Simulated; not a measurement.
TiS2:
```
TiS2
1.0
    3.41480     0.00000     0.00000
   -1.70740     2.95731     0.00000
    0.00000     0.00000     5.78908
Ti S
1 2
Direct
  0.00000   0.00000   0.00000
  0.33333   0.66667   0.24213
  0.66667   0.33333   0.75787
```

Relaxed with r²SCAN+D4.

**Question.** Map the valence electron density (e/Å³), cut off at 0.9 on the plane through (0.000, 0.000, 0.000) spanned by u = [0, 0, 1] and v = [1, -1, 0] in lattice vectors, from r²SCAN+D4 in a plane-wave PAW code.

**Answer.** x is the fraction of u, y of v (the angle between them is 90°; rows are the nearest grid lines); atoms in the plane: Ti at (0.00, 0.00), S at (0.24, 0.33), S at (0.76, 0.67).
```
|999992110000000000000011299999|
|999982110000000000000011289999|
|999832111000000000011122349999|
|995321111000000000112334445899|
|322111111000000001234566655443|
|211111000000000013589999997432|
|211000000000000124799999998532|
|210000000000000125999636999632|
|210000000000000125999303999632|
|211100000000000124799999998532|
|111111111100000013589999996421|
|111222332211000012357899864321|
|123468998753210000112233222111|
|124699999985310000001111111111|
|235899999997421000000000001112|
|236999303999521000000000000012|
|236999636999521000000000000012|
|235899999997421000000000000112|
|234799999985310000000000111112|
|344556665432100000000111111223|
|998544433211000000000111123599|
|999943221110000000000111238999|
|999982110000000000000011289999|
|999992110000000000000011299999|
```
Scale: ten equal steps from 0.000 (start of '0') to 0.900 (end of '9'), in the order '0123456789'; x runs from 0.000 to 1.00, y from 0.000 (bottom) to 1.00 (top).

The density is the valence pseudo-density with augmentation charge, so density and ELF within about 1 Å of a nucleus are not all-electron values.

Space group P-3m1 (CdI2 type). Symmetry was held in the r²SCAN+D4 relaxation; phonons on a q-mesh show no instability. No spin polarisation was allowed.

Potentials: the later of the program's two PAW sets.
